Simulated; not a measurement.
# Energy ranking of GaTe₂O structures

Computed with DFT PBE, scalar-relativistic, plane waves, PAW. Settings: cutoff 420 eV, Γ-centred meshes spaced at most about 0.3 Å⁻¹, and about 0.25 Å⁻¹ or finer for metals (2π included), Gaussian smearing. No spin polarisation.

The zero of energy is the elements' standard structures at the same level (O₂ as a molecule); no fitted shifts are applied.

Temperature and zero-point effects are left out. Larger cells and other orderings weren't all tried, so the list isn't exhaustive. No dispersion correction is applied, so the spacing and binding between layers, chains or molecules are poorly described (P4mm, P4/nmm), and this can change margins and order among such cells. Spin–orbit coupling, which can matter for Te, is left out. In P4mm, P-6m2, P4/mmm at 22.9 Å³/atom, P6/mmm, P-3m1 and others an odd number of electrons in the primitive cell allows no gap without spin; a larger cell or a magnetic state could open one. The reference form of Te is held partly by dispersion forces, which this level lacks.

Invented guesses were relaxed alike, and ends that match in structure were merged. ΔE counts from the first row. Coordination counts O or Te atoms around Ga (for each partner element, those within 1.25 times its shortest distance or 1.15 times the sum of covalent radii, where it is the nearest in units of that sum or under 1.3; the shortest distance is added where it is long for a bond). The ends were matched against large subsets of the Crystallography Open Database and the Materials Project, so a missing match doesn't prove that a structure is unreported.

| # | reached from | type and space group | atoms | Å³/atom | coordination | ΔE (meV/atom) | gap on mesh (eV) | in databases |
| --- | --- | --- | --- | --- | --- | --- | --- | --- |
| 1 | In2SnPb type (P4mm) | P4mm (No. 99) | 4 | 25.4 | Ga 5 | 0 | 0.00 | no match |
| 2 | TaInS2 type (P-6m2) | P-6m2 (No. 187) | 4 | 27.1 | Ga 6 | 390 | 0.00 | no match |
| 3 | random cell | P4/mmm (No. 123) | 4 | 22.9 | Ga 8 from 3.1 Å | 422 | 0.00 | no match |
| 4 | random cell | P6/mmm (No. 191) | 4 | 22.9 | Ga 2 | 584 | 0.00 | no match |
| 5 | Sn2PdAu type (P-3m1) | P-3m1 (No. 164) | 4 | 20.4 | Ga 6 | 654 | 0.00 | no match |
| 6 | CeNiSb2 type (P4/nmm) | P4/nmm (No. 129) | 8 | 22.3 | Ga 4 | 767 | 0.00 | no match |
| 7 | Tb2CuAg type (P4/mmm) | P4/mmm (No. 123) | 4 | 19.9 | Ga 8 from 3.2 Å | 784 | 0.00 | no match |

The lowest: Space group P4mm (No. 99), tetragonal, a = 2.997 Å, c = 11.304 Å. Around Ga lie 4 O at 2.15 Å and 1 Te at 2.76 Å; Te on its first site is surrounded by 4 Te at 3.00 Å; Te on its second site is surrounded by 1 Ga at 2.76 Å and 4 Te at 3.00 Å; O is surrounded by 4 Ga at 2.15 Å. Its energy over the elements is −0.50 eV/atom. A negative formation energy is needed for stability but isn't enough: competing phases decide. An observed structure of this formula, if there is one, may be missing.

```xyz
4
Lattice="2.9970 0.0000 0.0000 0.0000 2.9970 0.0000 0.0000 0.0000 11.3039" Properties=species:S:1:pos:R:3 pbc="T T T"
Ga    1.4985    1.4985    0.8560
Te    0.0000    0.0000    5.5095
Te    1.4985    1.4985    9.3952
O     0.0000    0.0000    1.1951
```

The second: Space group P-6m2 (No. 187), hexagonal, a = 4.080 Å, c = 7.516 Å. Ga has 6 Te at 2.92 Å; Te has 1 O at 2.04 Å and 3 Ga at 2.92 Å; O is surrounded by 2 Te at 2.04 Å. Counting O or Te atoms around Ga, the first has Ga 5 and the second has Ga 6. The first holds Te–Te nets (shortest 3.00 Å); in the second the shortest Te–Te distance is 3.44 Å. Cells relaxed within their symmetry can be saddle points.

```cif
data_structure
_symmetry_space_group_name_H-M 'P-6m2'
_symmetry_Int_Tables_number 187
_cell_length_a 4.0802
_cell_length_b 4.0802
_cell_length_c 7.5157
_cell_angle_alpha 90.000
_cell_angle_beta 90.000
_cell_angle_gamma 120.000
_cell_volume 108.36
loop_
_atom_site_label
_atom_site_type_symbol
_atom_site_symmetry_multiplicity
_atom_site_Wyckoff_symbol
_atom_site_fract_x
_atom_site_fract_y
_atom_site_fract_z
_atom_site_occupancy
Ga1 Ga 1 b 0.00000 0.00000 0.50000 1
Te1 Te 2 i 0.66667 0.33333 0.72888 1
O1 O 1 e 0.66667 0.33333 0.00000 1
```

Some structure types and database cells were kept out of the candidates from the start, so a known form may be missing.
